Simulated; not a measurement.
InP (zinc blende, F-43m) under volume change, LDA in a plane-wave PAW code, scaled uniformly.

| V (Å³/atom) | E − E(relaxed) (meV/atom) | P (GPa) | gap on the k-mesh (eV) |
|---|---|---|---|
| 22.499 | 53.2 | 8.36 | 1.08 |
| 23.240 | 22.3 | 5.09 | 0.91 |
| 23.982 | 5.3 | 2.34 | 0.74 |
| 24.724 | 0.0 | 0.01 | 0.58 |
| 25.465 | (withheld) | (withheld) | (withheld) |
| 26.207 | 17.7 | -3.62 | 0.26 |
| 26.949 | (withheld) | (withheld) | (withheld) |

### Question
Fill in the missing entries.

### Answer

- 26.949, E − E(relaxed) (meV/atom): 37.8
- 26.949, P (GPa): -5.02
- 26.949, gap on the k-mesh (eV): 0.11
- 25.465, E − E(relaxed) (meV/atom): 4.7
- 25.465, P (GPa): -1.96
- 25.465, gap on the k-mesh (eV): 0.42

### Question
What does a third-order Birch–Murnaghan fit give for V₀, B₀ and B′?

### Answer
V₀ = 24.73 Å³/atom, B₀ = 71.2 GPa, B′ = 4.6.

### Question
How does the gap respond to pressure near equilibrium?

### Answer
dE_g/d ln V ≈ -5.4 eV, so dE_g/dP = −(dE_g/d ln V)/B₀ ≈ 76 meV/GPa (for the gap sampled on this mesh).

Symmetry was held in the LDA relaxation; of distortions, only those at the zone centre were tested. Spin–orbit coupling is left out wherever it is not named.

Potentials: the earlier of the program's two PAW sets. The files were generated under PBE; for other functionals the program regenerates the frozen cores, and for LDA and PBEsol the local potential too.
